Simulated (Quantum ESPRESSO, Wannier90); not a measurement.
**Wannier functions of WS2 (R3m)**

```
begin unit_cell_cart
ang
   -1.5924351455    2.7581785798    0.0000000000
   -3.1848702911    0.0000000000    0.0000000000
   -1.5924351455    0.9193928599    6.4898000000
end unit_cell_cart
begin atoms_frac
W    0.0006700000  0.0006700000 -0.0020100000
S    0.4141130000  0.4141130000 -0.2423390000
S    0.2539200000  0.2539200000  0.2382400000
end atoms_frac
```

Materials Project entry mp-9813; symmetrised, unrelaxed at this level. COD (Crystallography Open Database) has the formula in 2 space groups, this one among them (matched by group alone). Method: PBE plane waves in Quantum ESPRESSO 7.5 (PseudoDojo norm-conserving files, 60 Ry, no spin polarisation, no spin-orbit coupling), Bloch states on a 12×12×12 mesh through Γ, Wannier90 4.0.1. Density: 12×12×12 mesh, cold smearing 0.01 Ry. The cell is built of weakly bound layers, chains or molecules, whose nearest atoms lie 3.84 Å apart. Database cells relaxed without dispersion often hold them too far apart, which can enlarge gaps and weakens couplings between them; spacing and stacking were not compared with the measured crystal. Spin-orbit coupling is left out although heavy elements are present.

A tight-binding model is made by disentanglement and projection with no localisation steps (num_iter = 0), so the 11 orbitals stay atom-like: hydrogen-like W: d; S: p, axes along x, y, z; frozen window up to 2.75 eV relative to the valence-band maximum. It follows pw.x to 1.2 meV rms for states up to 2.2 eV relative to the valence-band maximum. Matrix elements depend on this choice of orbitals and windows.

### Question
What are the on-site energies relative to the valence-band maximum, and how fast do the hoppings decay?

### Answer
```tsv
atom	orbitals	energy (eV)
W1	dz2	-0.64
W1	dxz dyz	0.65
W1	dx2-y2 dxy	-0.51
S2	pz	-2.55
S2	px py	-2.32
S3	pz	-2.55
S3	px py	-2.32
```

```json
[
 {"distance of the centres (Å)": "2–3", "largest modulus (eV)": "1.7"},
 {"distance of the centres (Å)": "3–4", "largest modulus (eV)": "1.2"},
 {"distance of the centres (Å)": "4–5", "largest modulus (eV)": "0.16"},
 {"distance of the centres (Å)": "5–6", "largest modulus (eV)": "0.091"},
 {"distance of the centres (Å)": "6–7", "largest modulus (eV)": "0.068"},
 {"distance of the centres (Å)": "7–8", "largest modulus (eV)": "0.020"},
 {"distance of the centres (Å)": "8–9", "largest modulus (eV)": "0.018"},
 {"distance of the centres (Å)": "9–10", "largest modulus (eV)": "0.019"},
 {"distance of the centres (Å)": "10–11", "largest modulus (eV)": "0.0061"},
 {"distance of the centres (Å)": "11–12", "largest modulus (eV)": "0.0052"},
 {"distance of the centres (Å)": "12–13", "largest modulus (eV)": "0.0042"}
]
```
